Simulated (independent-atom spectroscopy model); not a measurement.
Simulated: specular X-ray reflectivity by Parratt recursion with Névot-Croce roughness and Henke factors; no beam divergence or background; θ is the grazing angle of incidence, not 2θ. Photon energy 6930.3 eV (λ = 1.7890 Å).

Question: A film of NbN lies on Si (density 2.33 g/cm³, roughness 0.99 nm). What thickness, density and surface roughness give this curve?

| θ (°) | log₁₀ R |
| --- | --- |
| 0.08 | -0.01 |
| 0.11 | -0.02 |
| 0.14 | -0.02 |
| 0.17 | -0.02 |
| 0.2 | -0.03 |
| 0.23 | -0.04 |
| 0.26 | -0.04 |
| 0.29 | -0.05 |
| 0.32 | -0.06 |
| 0.35 | -0.07 |
| 0.38 | -0.10 |
| 0.41 | -0.14 |
| 0.44 | -0.26 |
| 0.47 | -0.56 |
| 0.5 | -0.99 |
| 0.53 | -0.92 |
| 0.56 | -1.39 |
| 0.59 | -1.27 |
| 0.62 | -1.39 |
| 0.65 | -1.87 |
| 0.68 | -1.54 |
| 0.71 | -1.75 |
| 0.74 | -2.18 |
| 0.77 | -1.83 |
| 0.8 | -1.95 |
| 0.83 | -2.43 |
| 0.86 | -2.15 |
| 0.89 | -2.11 |
| 0.92 | -2.52 |
| 0.95 | -2.52 |
| 0.98 | -2.30 |
| 1.01 | -2.52 |
| 1.04 | -2.83 |
| 1.07 | -2.57 |
| 1.1 | -2.56 |
| 1.13 | -2.89 |
| 1.16 | -2.91 |
| 1.19 | -2.72 |
| 1.22 | -2.86 |
| 1.25 | -3.13 |
| 1.28 | -2.99 |
| 1.31 | -2.92 |
| 1.34 | -3.12 |
| 1.37 | -3.25 |
| 1.4 | -3.11 |
| 1.43 | -3.13 |
| 1.46 | -3.33 |
| 1.49 | -3.35 |
| 1.52 | -3.25 |
| 1.55 | -3.33 |

Answer: The curve was made with thickness 43.8 nm, density 7.75 g/cm³ and roughness 0.15 nm. In a fit the fringe spacing fixes the thickness, the fringe contrast, and the critical angle where the film's is the higher one, the density, and the decay at high angle the roughness. Three successive clear minima on this grid, from 1.25° to 1.49°, give λ/(2Δsin θ) ≈ 43 nm without a refraction correction.
